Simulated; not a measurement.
**CaHo3: rattling a relaxed structure**

It was reached by relaxing an invented guess, and it needn't be the stable form of this composition.

Method: DFT PBE, scalar-relativistic, plane waves, PAW, and for the lanthanide a 4f-in-core norm-conserving potential. Plane waves to 690 eV, a k mesh through Γ of 8×8×8 on the computed 4-atom cell and Gaussian smearing (0.10 eV); no spin polarisation.

The cell below (4 atoms, space group Pm-3m (No. 221)) is relaxed within its symmetry.

```
CELL_PARAMETERS angstrom
5.05781 0.00000 0.00000
0.00000 5.05781 0.00000
0.00000 0.00000 5.06064
ATOMIC_POSITIONS crystal
Ca 0.00000 0.00000 0.00000
Ho 0.00000 0.50000 0.50000
Ho 0.50000 0.00000 0.50000
Ho 0.50000 0.50000 0.00000
```

For the test a repeat of it with 8 atoms (edges 5.06, 5.06, 10.12 Å) was strained at random (σ = 1.5 % a component), the atoms were moved at random (σ = 0.05 Å), and all was relaxed again on a coarse 4×4×2 mesh (in the run’s order of axes) with 0.20 eV smearing, with no symmetry imposed.

Task: What happens?

Result: It returns, within 1 meV/atom of the unmoved cell on that mesh and with the same symmetry when read at 0.1 Å (P2/m at 0.01 Å, so small strains and shifts remain). No instability shows in this cell; modes of other wave vectors, which need another repeat, aren't tested.

The lanthanide is trivalent by construction, without f bands, f moments or other valences.

Wall times, where recorded: PBE single point (8 atoms), 42 s; PBE cell relaxation (2 runs, 4 to 8 atoms), 2.4 to 3.9 min each. They ran on one thread of Arm Neoverse V1. Launch command: `dft run input.yaml --threads 1 --pin off --max-ram 2816MiB --backend cpu --events-out ev --progress --plain --runs-dir out`. The times give a sense of scale, and aren't a controlled comparison. The hosts were shared, and the program was a development build.
